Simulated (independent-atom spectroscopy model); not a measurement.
Electron backscattering and penetration of Y₄Ni₁₃C₄

Material: Y₄Ni₁₃C₄, density 7.084 g/cm³ (from a DFT-relaxed cell). Monte Carlo simulation with 6000 electron tracks, free-atom Dirac elastic cross sections and the Joy-Luo stopping power; no straggling, secondaries or channelling.

Input settings:

```yaml
task: "sem"
elements: ["Y", "Ni", "C"]
counts: [4, 13, 4]
density: 7.084   # g/cm^3
beam_energy: [10, 20, 25]   # keV
tilt: 45   # deg
```

Beam tilt 45° from the normal.

```
beam (keV)  backscatter coefficient  mean exit energy / beam energy  depth holding 99 % of tracks (nm)  median deposition depth (nm)  radius holding 90 % of exits (nm)
        10                     0.41                            0.73                                380                           100                                230
        20                     0.41                            0.73                               1200                           340                                710
        25                     0.41                            0.74                               1700                           500                               1100
```

Run: 1.7 s of CPU time on 1 thread of Intel(R) Xeon(R) Processor @ 2.60GHz (shared host), peak memory 0.87 GiB.
